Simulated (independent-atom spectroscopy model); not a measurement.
Model calculation of the angle-resolved photoelectron peak ratio of a uniform film on a substrate, with effective attenuation lengths from TPP-2M inelastic mean free paths (nominal band gaps) corrected for elastic scattering by the single-scattering albedo, Dirac-Hartree-Slater cross sections, magic-angle geometry in the dipole approximation. Angles are from the surface normal. Film Zr (5.83 g/cm³) on GaAs (5.32 g/cm³), photon energy 5414.7 eV, peaks Zr 2p3/2 (film) and As 2p3/2 (substrate).

Attenuation lengths: 5.02 nm for the film peak in the film, 6.28 nm for the substrate peak in the film and 6.23 nm in the substrate.

**Question.** The model is R = R∞·[1 − exp(−d/(L_f cos θ))]/exp(−d/(L_s cos θ)), with L_f and L_s the lengths of the film and substrate peaks in the film, and R∞ = 3.340 the ratio of the two bulk signals. How thick is the film?

```
emission angle (°)  film/substrate ratio
                 0                  1.68
                10                  1.71
                20                  1.81
                30                  1.99
                40                  2.30
                45                  2.53
                50                  2.85
                55                  3.29
```

**Answer.** d = 2.2 nm. At normal emission 1 − exp(−d/L_f) = 0.355 and exp(−d/L_s) = 0.704, which gives R ≈ 1.68.
